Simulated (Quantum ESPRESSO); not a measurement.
```
MgBr2
1.0
    3.87676     0.00000     0.00000
   -1.93838     3.35737     0.00000
    0.00000     0.00000     6.33790
Mg Br
1 2
Direct
  0.00000   0.00000   0.00000
  0.33333   0.66667   0.23609
  0.66667   0.33333   0.76391
```
The cell was made here from a computed Materials Project entry: strained by -1 % along the unique axis and by +0.5 % across it, atoms relaxed (PBE without dispersion, pw.x of a modified build of Quantum ESPRESSO, symmetry kept). The parent is MgBr2 in P-3m1; whether this form has been observed was not checked. Stability against distortions was not tested. The layers lie 3.3 Å apart; this gap hangs on dispersion, and neither it nor the stacking was checked against the measured crystal.

A lattice sum over point charges, one formal value an element (Mg +2, Br -1), with no Sternheimer factor, costs far less than a self-consistent run. Taken along the main axis of each site's self-consistent tensor, it gives:

```tsv
site	V along that axis, point charges (a.u.)
Mg (atom 1)	-0.022
Br (atoms 2, 3)	-0.004
```

### Question
How do the values of the PAW reconstruction of the field gradient on a scalar-relativistic PBE ground state (Quantum ESPRESSO, JTH datasets) compare?

### Answer
| site | Vzz, PAW (a.u.) | PAW over point charges |
|---|---|---|
| Mg | 0.021 | -1.0 |
| Br | -0.425 | 98 |
Along that axis the sign differs on Mg.  Cores are frozen. Against all-electron runs on small test molecules, this scheme's |Vzz| missed by −5 % on Br. Mg had no test against all-electron runs.
